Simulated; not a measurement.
Task: CdSe (rock salt, Fm-3m) is relaxed with LDA in a plane-wave PAW code. What lattice parameters of the conventional cell result?

Result: a = 5.564 Å.

Task: Is it a metal or does it have a gap at this level?

Result: No gap at this level.

This is a known high-pressure phase of the composition, computed here at zero pressure and temperature. Symmetry was held in the LDA relaxation; whether a distortion lowers the energy is not shown. Scalar-relativistic: spin–orbit coupling is off unless named, which matters more the heavier the elements.

Potentials: the later of the program's two PAW sets.
